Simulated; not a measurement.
NaF in space group P6_3/mmc (No. 194; Na on 2d, F on 2c) at seven volumes, r²SCAN (plane waves, PAW), shape and atoms relaxed at each. One row is withheld.

```
V (Å³/atom)  P (GPa)  gap on the k-mesh (eV)
-----------  -------  ----------------------
13.422          4.98                    6.64
13.864          3.04                    6.53
14.307          1.39                    6.43
14.749          0.01                    6.33
15.192             ?                       ?
15.634         -2.14                    6.16
16.077         -2.97                    6.07
```

Task: Fit the shown pressures and predict the withheld one.

Result: P = (3/2)B₀(x^(7/2) − x^(5/2))[1 + (3/4)(B′ − 4)(x − 1)] with x = (V₀/V)^(2/3). Least squares on the six rows gives V₀ = 14.753 Å³/atom, B₀ = 42.2 GPa, B′ = 4.67. At V = 15.192, x = 0.9806 and P = -1.16 GPa. The run itself gave -1.16 GPa.

Task: Do the same for the gap.

Result: A parabola in y = ln(V/V₀) gives E_g = 6.33 + (-3.1)y + (1)y² eV; at y = 0.0293 that is 6.24 eV. The run gave 6.24 eV.

The start of the workflow was typed in or built on a structure type; neither database checked (COD, Materials Project) lists it. It is not the phase usual at ambient conditions (space group No. 225). Symmetry was held in the r²SCAN relaxation; whether a distortion lowers the energy is not shown.

Potentials: the later of the program's two PAW sets.
